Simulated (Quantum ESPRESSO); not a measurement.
Field gradients of SnH8(NCl3)2 from the PAW reconstruction of the field gradient on a scalar-relativistic PBE ground state (a modified build of Quantum ESPRESSO, JTH datasets), 30 Ha, k-mesh 4×4×4 through Γ:

```yaml
crystal:
  lattice:
    - [0.00000, 4.94457, 5.09441]
    - [4.94457, 0.00000, 5.09441]
    - [4.94457, 4.94457, 0.00000]
  atoms:
    - { symbol: Sn, position: [0.00000, 0.00000, 0.00000] }
    - { symbol: H, position: [0.31209, 0.07100, 0.30846] }
    - { symbol: H, position: [0.68791, 0.92900, 0.69154] }
    - { symbol: H, position: [0.69154, 0.69154, 0.68791] }
    - { symbol: H, position: [0.30846, 0.30846, 0.31209] }
    - { symbol: H, position: [0.07100, 0.31209, 0.30846] }
    - { symbol: H, position: [0.92900, 0.68791, 0.69154] }
    - { symbol: H, position: [0.69154, 0.69154, 0.92900] }
    - { symbol: H, position: [0.30846, 0.30846, 0.07100] }
    - { symbol: N, position: [0.25000, 0.25000, 0.25000] }
    - { symbol: N, position: [0.75000, 0.75000, 0.75000] }
    - { symbol: Cl, position: [0.24837, 0.75163, 0.24837] }
    - { symbol: Cl, position: [0.75163, 0.24837, 0.75163] }
    - { symbol: Cl, position: [0.24837, 0.75163, 0.75163] }
    - { symbol: Cl, position: [0.75163, 0.24837, 0.24837] }
    - { symbol: Cl, position: [0.24256, 0.24256, 0.75744] }
    - { symbol: Cl, position: [0.75744, 0.75744, 0.24256] }
```
The cell was made here from a computed Materials Project entry: strained by +2 % along the cube axis and by -1 % across it, atoms relaxed (PBE without dispersion, pw.x of Quantum ESPRESSO, symmetry kept). The parent is SnH8(NCl3)2 in Fm-3m; whether this form has been observed was not checked. Stability against distortions was not tested.

Vzz is the sum of three terms, each taken along its main axis: the smooth valence density, the ions (nucleus and frozen core) with the augmentation charges of all other spheres, and the all-electron minus smooth density in the atom's own sphere. The split hangs on the datasets.  Cores are frozen. Against all-electron runs on small test molecules, this scheme's |Vzz| missed by −3 to +1 % on H, −3 to −9 % on Cl. Sn had no test against all-electron runs. Spin–orbit coupling is left out, a limit on Sn.

```csv
site,smooth valence density,ions and other spheres,own sphere,Vzz (a.u.)
Sn (atom 1),0.006,-0.006,___,___
"H (atoms 2, 3, 4, 5, 6, 7, …)",-1.040,1.350,___,___
"Cl1 (atoms 12, 13, 14, 15)",-0.013,0.146,___,___
"Cl2 (atoms 16, 17)",-0.013,0.142,___,___
```

Question: Some entries are withheld; supply them.

Answer: 
- Sn (atom 1), own sphere: 0.128
- Sn (atom 1), Vzz (a.u.): 0.128
- H (atoms 2, 3, 4, 5, 6, 7, …), own sphere: -0.004
- H (atoms 2, 3, 4, 5, 6, 7, …), Vzz (a.u.): 0.307
- Cl1 (atoms 12, 13, 14, 15), own sphere: 1.581
- Cl1 (atoms 12, 13, 14, 15), Vzz (a.u.): 1.715
- Cl2 (atoms 16, 17), own sphere: 1.526
- Cl2 (atoms 16, 17), Vzz (a.u.): 1.655
